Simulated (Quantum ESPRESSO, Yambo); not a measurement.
A free-standing WS2 bilayer (symmetry P-3m1, slab cell 28.2 Å high): one geometry, one set of PBE (pw.x of Quantum ESPRESSO, ONCV potentials, scalar-relativistic) orbitals, self-energies from Yambo (6×6×1 Γ-centred k mesh, bands 3 to 171 and a 6 Ry block in the screening, 171 bands in G with the Bruneval-Gonze terminator, plasmon pole fitted at 27.2 eV, slab-truncated Coulomb interaction, stochastic integration of W near q = 0).

```csv
level,"gap Γ → (0.167, 0.167) (eV)",direct gap at K (eV)
PBE (Quantum ESPRESSO),1.35,1.88
exchange only (Hartree-Fock self-energy on PBE orbitals),6.07,6.67
"G0W0@PBE, plasmon pole",[?],[?]
```

Problem. Some entries are withheld; supply them.

Solution. 
- G0W0@PBE, plasmon pole, gap Γ → (0.167, 0.167) (eV): 1.83
- G0W0@PBE, plasmon pole, direct gap at K (eV): 2.50

Bare exchange has no screening and gives the widest gap.

Convergence of the G0W0 settings was not tested.

Spin-orbit coupling is not included.

Geometry relaxed with PBE+D3(BJ); primitive cell a = 3.156 Å, b = 3.156 Å, c = 28.200 Å, α = 90.00°, β = 90.00°, γ = 120.00°.
